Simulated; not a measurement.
In r²SCAN+D4 (plane waves, PAW), Re in the dhcp (α-La type) structure (P6_3/mmc) relaxes to a = 2.754 Å, c = 8.894 Å. Re on 2a has 12 nearest neighbours from 2.73 Å (cuboctahedral); Re on 2c has 12 nearest neighbours from 2.73 Å (anticuboctahedral).

Electronic character: metallic (no gap).

The first step of the workflow began from a Materials Project structure, measured or hypothetical. Its sites differ from those of the usual phase in this space group: another stacking or structure type. Symmetry was held in the r²SCAN+D4 relaxation; whether a distortion lowers the energy is not shown. The run is not spin-polarised. The pairwise dispersion correction was not fitted to metals. Axis ratios of metals converge slowly with the k-mesh, so a and c are less sure than the volume. Scalar-relativistic: spin–orbit coupling is off unless named, which matters more the heavier the elements.

Potentials: the earlier of the program's two PAW sets. The files were generated under PBE; for other functionals the program regenerates the frozen cores, and for LDA and PBEsol the local potential too.
